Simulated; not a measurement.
Starting cell, Cu$_{3}$Au (Cu3Au type):

```yaml
crystal:
  lattice:
    - [7.46954, 0.00000, 0.00000]
    - [3.73477, 3.73477, 0.00000]
    - [0.00000, 0.00000, 3.73477]
  atoms:
    - { symbol: Cu, position: [0.75000, 0.50000, 0.50000] }
    - { symbol: Cu, position: [0.25000, 0.50000, 0.50000] }
    - { symbol: Cu, position: [0.00000, 0.50000, 0.00000] }
    - { symbol: Cu, position: [0.50000, 0.50000, 0.00000] }
    - { symbol: Cu, position: [0.25000, 0.00000, 0.50000] }
    - { symbol: Cu, position: [0.75000, 0.00000, 0.50000] }
    - { symbol: Au, position: [0.00000, 0.00000, 0.00000] }
    - { symbol: Au, position: [0.50000, 0.00000, 0.00000] }
```

A phonon eigenvector at M = (0.5, 0.5, 0.0) is frozen into this cell: atom i moves by Q times the vector below, so Q is the largest atomic displacement, in Å. The cell is held. (q is in reciprocal vectors of the primitive cell; the cell shown is doubled to hold the pattern.)

```tsv
atom	x	y	z
Au7	0.000	0.000	-1.000
Au8	0.000	0.000	1.000
```

Atoms not listed stay in place.

Computed with r2SCAN (plane waves to 500 eV, PAW, scalar-relativistic). k mesh 13×13×13 (Γ-centred), Fermi-Dirac smearing 0.05 eV. E stands for the smeared free energy. With partly filled bands, energies and forces of such displacements shift with the k mesh and the smearing. Cu3Au is run without spin polarisation. Cu3Au was relaxed with its symmetry unable to fall. Spin-orbit coupling is left out, though Au is heavy. ΔE is measured from the undisplaced structure. The last digit holds for this mesh only.

| Q (Å) | ΔE (meV/cell) |
|---|---|
| -0.1000 | 86.6 |
| -0.0833 | 60.0 |
| -0.0667 | withheld |
| -0.0500 | 21.6 |
| -0.0333 | 9.6 |
| -0.0167 | 2.4 |
| 0.0000 | 0.0 |
| 0.0167 | 2.4 |
| 0.0333 | 9.6 |
| 0.0500 | 21.6 |
| 0.0667 | withheld |
| 0.0833 | 60.0 |
| 0.1000 | 86.6 |

Fit an even polynomial form (powers 2, 4) to the given rows and predict ΔE at Q = 0.0667.

Least squares on the 11 given rows: ΔE = (8629)·Q² + (3037)·Q⁴, in meV/cell with Q in Å; root-mean-square residual 0.02 meV/cell. At 0.0667 the fit gives 38.4 meV/cell; the calculation gives 38.4 meV/cell, the same to the digits shown. The quadratic term alone would give 38.4 meV/cell.

(A displaced cell: forces are minus the slopes of the energy, force constants its curvatures, and phonons follow from these.)
